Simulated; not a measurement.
SiC$_{2}$N$_{4}$ (hypothetical spinel, Fd-3m, carbon on the octahedral sites) at seven volumes, PBE (plane waves, PAW), atoms relaxed at each in a fixed cubic cell. One row is withheld.

```csv
V (Å³/atom),P (GPa)
6.206,35.96
6.410,22.04
6.615,10.15
6.820,-0.01
7.024,-8.67
7.229,?
7.433,-22.32
```

### Question
Fit the shown pressures and predict the withheld one.

### Answer
Third-order Birch–Murnaghan: P = (3/2)B₀(x^(7/2) − x^(5/2))[1 + (3/4)(B′ − 4)(x − 1)] with x = (V₀/V)^(2/3). Least squares on the six rows gives V₀ = 6.820 Å³/atom, B₀ = 311.6 GPa, B′ = 4.28. At V = 7.229, x = 0.9619 and P = -16.02 GPa. The run itself gave -16.05 GPa.

The start of the workflow was typed in or built on a structure type; neither database checked (COD, Materials Project) lists it. COD files the formula under space group No. 224. Its standing as an ambient phase is unchecked. The cell was relaxed with PBE under the symmetry of its start; its stability against distortions is not shown here. The volume moved by 17 % from the start of the relaxation. Its formation energy is positive at this level, so this structure is at best metastable.

Potentials: the earlier of the program's two PAW sets.
